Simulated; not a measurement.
BeS:
```yaml
crystal:
  lattice:
    - [3.41151, 0.00000, 0.00000]
    - [-1.70576, 2.95446, 0.00000]
    - [0.00000, 0.00000, 5.62446]
  atoms:
    - { symbol: Be, position: [0.33333, 0.66667, 0.99946] }
    - { symbol: S, position: [0.66667, 0.33333, 0.12554] }
    - { symbol: Be, position: [0.66667, 0.33333, 0.49946] }
    - { symbol: S, position: [0.33333, 0.66667, 0.62554] }
```

Tensor components refer to the Cartesian frame of this cell.

**Question.** Give the proper piezoelectric stress tensor with relaxed ions from PBEsol (plane waves, PAW).

**Answer.** In C/m², rows x, y, z, Voigt columns; mesh uncertainty up to 0.00.
```
 0.00   0.00   0.00   0.00  -0.05   0.00
 0.00   0.00   0.00  -0.05   0.00   0.00
-0.04  -0.04   0.21   0.00   0.00   0.00
```

The elastic tensor of the same run (GPa):

```
 191  57.1  39.2   0.0   0.0   0.0
57.1   191  39.2   0.0   0.0   0.0
39.2  39.2   220   0.0   0.0   0.0
 0.0   0.0   0.0  54.5   0.0   0.0
 0.0   0.0   0.0   0.0  54.5   0.0
 0.0   0.0   0.0   0.0   0.0  66.8
```

**Question.** Convert to strain constants d = e·S.

**Answer.** In pC/N:
```
 0.0   0.0   0.0   0.0  -1.0   0.0
 0.0   0.0   0.0  -1.0   0.0   0.0
-0.3  -0.3   1.1   0.0   0.0   0.0
```

Space group P6_3mc (wurtzite). The start of the workflow was typed in or built on a structure type; neither database checked (COD, Materials Project) lists it. COD files the formula under space group No. 216, so this cell is another polymorph or a model. Whether it is the stable phase at ambient conditions was not checked. Symmetry was held in the PBEsol relaxation; phonons on a q-mesh show no instability.

Potentials: the earlier of the program's two PAW sets. The files were generated under PBE; for other functionals the program regenerates the frozen cores, and for LDA and PBEsol the local potential too.
